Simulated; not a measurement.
Relaxed candidate structures of TiCo:

A. P6₃/mmc (No. 194), hP4; a = 3.9892 Å, b = 3.9892 Å, c = 4.7453 Å, α = 90.00°, β = 90.00°, γ = 120.00°; Co 2d (0.667, 0.333, 0.250); Ti 2c (0.333, 0.667, 0.250); non-magnetic

B. Pm (No. 6), mP12; a = 4.945 Å, b = 3.943 Å, c = 8.433 Å, α = 90.00°, β = 101.16°, γ = 90.00°; non-magnetic

C. P4/nmm, origin choice 1 (No. 129), tP4, AFLOW prototype AB_tP4_129_c_c (B11, as in TiCu); a = b = 3.004 Å, c = 5.770 Å, α = β = γ = 90.00°; Ti 2c (0.000, 0.500, 0.158); Co 2c (0.500, 0.000, 0.370); ferromagnetic

**Question.** Rank these by energy per atom (lowest first), as PBEsol (plane waves to 420 eV, PAW, scalar-relativistic) gives it.

**Answer.** B (reference), C (+0.06 eV/atom), A (+0.70 eV/atom)

The lowest structure calculated, Pm-3m, cP2, CsCl type, ferromagnetic, is not among these; it lies 0.18 eV/atom below the lowest of them. 1 run with a doubtful electronic state, a coarser numerical grid, an end not at rest or a source that can't be used is left out. Each run could gain symmetry but not lose that of its start, so entries can be saddle points. All of these are generated cells (A drawn at random, B relaxed from a cell with randomly displaced atoms, C from one with Ti and Co sites swapped) that were not matched to a known phase here. Each structure is listed in the lowest spin state found for it. Energies are at zero temperature and pressure, without zero-point motion. Spin states reached: non-magnetic, ferromagnetic; non-magnetic ones ran without spin or lost their moments; spin orders were not searched systematically.
